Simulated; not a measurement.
**Property card for Si2W**

Si$_{2}$W:
```
Si2W
1.0
    4.57659     0.00000     0.00000
   -2.28829     3.96344     0.00000
    0.00000     0.00000     6.60374
Si W
6 3
Direct
  0.83619   0.67238   0.50000
  0.16381   0.83619   0.83333
  0.32762   0.16381   0.16667
  0.16381   0.32762   0.50000
  0.83619   0.16381   0.83333
  0.67238   0.83619   0.16667
  0.00000   0.50000   0.16667
  0.50000   0.00000   0.50000
  0.50000   0.50000   0.83333
```

Space group P6_222 (No. 180); conventional cell a = 4.5766 Å, b = 4.5766 Å, c = 6.6037 Å, α = 90.00°, β = 90.00°, γ = 120.00°.

Method: DFT-PBEsol with PAW potentials. Geometry: relaxed at this level of theory. Other levels are named where they apply.

### Cell and energy

| Item | Result |
|---|---|
| Volume per atom | 13.31 Å³ |
| Density | 9.98 g/cm³ |
| Formation energy from the elements (no fitted shifts) | -0.38 eV/atom |

### Electronic structure

| Quantity | Result |
|---|---|
| Electronic character | no gap, with almost no states at the Fermi level (zero-gap or semimetallic) |
| Density of states at the Fermi level | 0.00 states/eV per atom (mean over ±0.08 eV) |
| Gap with spin–orbit coupling | none (metallic) |

### Mechanics

| Item | Value |
|---|---|
| Bulk modulus (Birch–Murnaghan fit) | 234 GPa |
| Pressure derivative B′ | 4.4 |
| Elastic constants (relaxed ions, GPa) | C11 = 452, C12 = 86.9, C13 = 149, C33 = 441, C44 = 145 |
| Mechanical stability | stable (all eigenvalues of C positive) |
| Hill bulk and shear moduli | 235 and 157 GPa |
| Young's modulus | 386 GPa |
| Poisson's ratio | 0.23 |
| Debye temperature from the elastic constants | 552 K |

### Phonons

| Item | Value |
|---|---|
| Highest zone-centre frequency | 419 cm⁻¹ |
| Zone-centre stability | no imaginary mode at Γ |

The first step of the workflow began from a Materials Project structure, measured or hypothetical; the Crystallography Open Database copy checked does not list it. It is not the phase usual at ambient conditions (space group No. 139). The cell was relaxed with PBEsol under the symmetry of its start. The run is not spin-polarised. As this level gives no gap, shear constants depend on the k-mesh and smearing (Fermi–Dirac, 0.1 eV here). As this level gives no gap, phonon frequencies hold no LO–TO term and depend on the k-mesh and smearing (Fermi–Dirac, 0.1 eV here). The references are the lowest solids computed at this level, not always the standard phases. Spin–orbit coupling is left out wherever it is not named.

Potentials: the earlier of the program's two PAW sets. The files were generated under PBE; for other functionals the program regenerates the frozen cores, and for LDA and PBEsol the local potential too.
